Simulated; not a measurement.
Sr3SbN:
```xyz
5
Lattice="5.0715 0.0000 0.0000 0.0000 5.0715 0.0000 0.0000 0.0000 5.0715" Properties=species:S:1:pos:R:3 pbc="T T T"
Sr     0.0000     2.5358     2.5358
Sr     2.5358     0.0000     2.5358
Sr     2.5358     2.5358     0.0000
Sb     0.0000     0.0000     0.0000
N      2.5358     2.5358     2.5358
```

Relaxed with LDA.

Q: Decompose the optical modes at the zone centre into irreducible representations, and say which are infrared and Raman allowed.

A: Point group m-3m: Γ_opt = 3T1u + T2u. Infrared: T1u. Raman: none.

Q: Assign frequencies (DFPT, LDA in a plane-wave PAW code; without the LO–TO term).

A: T2u 76, T1u 78, T1u 164, T1u 243 cm⁻¹.

Space group Pm-3m (anti-perovskite). The first step of the workflow began from a Materials Project structure, measured or hypothetical; the Crystallography Open Database copy checked does not list it. Whether it is the stable phase at ambient conditions was not checked. Symmetry was held in the LDA relaxation; of distortions, only those at the zone centre were tested. Scalar-relativistic: spin–orbit coupling is off unless named, which matters more the heavier the elements.

Potentials: the later of the program's two PAW sets.
